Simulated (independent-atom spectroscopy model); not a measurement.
**Angle-resolved photoemission from 13 nm Sn on InP**

Simulated: angle-resolved photoelectron peak ratio of a uniform film on a substrate, with effective attenuation lengths from TPP-2M inelastic mean free paths (nominal band gaps) corrected for elastic scattering by the single-scattering albedo, Dirac-Hartree-Slater cross sections, magic-angle geometry in the dipole approximation. Angles are from the surface normal. Film Sn (6.52 g/cm³) on InP (4.81 g/cm³), photon energy 5414.7 eV, peaks Sn 2p3/2 (film) and In 2p3/2 (substrate).

Attenuation lengths: 2.61 nm for the film peak in the film, 2.91 nm for the substrate peak in the film and 2.98 nm in the substrate.

The ratio is R = R∞·[1 − exp(−d/(L_f cos θ))]/exp(−d/(L_s cos θ)), with L_f and L_s the first two lengths and R∞ = 1.576 the ratio of the bulk signals, which holds the third.

| emission angle (°) | film/substrate ratio |
| --- | --- |
| 0 | 137 |
| 10 | 147 |
| 20 | 183 |
| 30 | 275 |
